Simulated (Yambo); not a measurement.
Yambo run on SrAlGeH (space group P3m1, No. 156). The wavefunctions are norm-conserving PBE (stringent potentials; Quantum ESPRESSO, 124 Ry, scalar-relativistic) ones on a 3×3×2 mesh (18 occupied bands); a = b = 4.2323 Å, c = 4.8242 Å, α = β = 90.00°, γ = 120.00°.

Yambo input:

```
rim_cut
gw0
dyson
el_el_corr
HF_and_locXC
ppa
em1d
RandQpts= 1000000
RandGvec= 1 Ry
EXXRLvcs= 124 Ry
VXCRLvcs= 496 Ry
Chimod= "HARTREE"
% BndsRnXp
 5 | 341 |
%
NGsBlkXp= 15 Ry
% LongDrXp
 1.0 | 1.0 | 1.0 |
%
PPAPntXp= 27.2114 eV
% GbndRnge
 1 | 178 |
%
GTermKind= "BG"
DysSolver= "n"
ExtendOut
% QPkrange
 2 | 2 | 18 | 19 |
 3 | 3 | 19 | 19 |
%
```

k points by index: 2 = A, 3 = (0, 0.333, 0).

Table of the .qp output:

```
#    K-point    Band    Eo [eV]    E [eV]    E-Eo [eV]    Vxc [eV]    Vnlxc [eV]    Sc|Eo [eV]    Sc|E [eV]    dSc/dw|Eo [eV]    Re(Z)    Im(Z)
#
    2    18    0.000000    -0.600217    -0.600217    -11.22140    -12.54653    0.559149    0.724920    -7.514440    0.783604    -0.001536
    2    19    1.554325    1.510173    -0.044152    -11.35114    -7.074851    -4.332599    -4.320441    -7.515063    0.783589    -0.001552
    3    19    1.023310    0.896288    -0.127023    -9.614247    -5.842466    -3.932526    -3.898804    -7.230871    0.790055    -0.001543
```
(The two width columns are left out.) Convergence of these settings isn't established.

Spin-orbit coupling is not included.

Geometry relaxed with PBEsol.

The structure is a Materials Project entry; no match was found in the copy of COD used, and its stability was not checked.
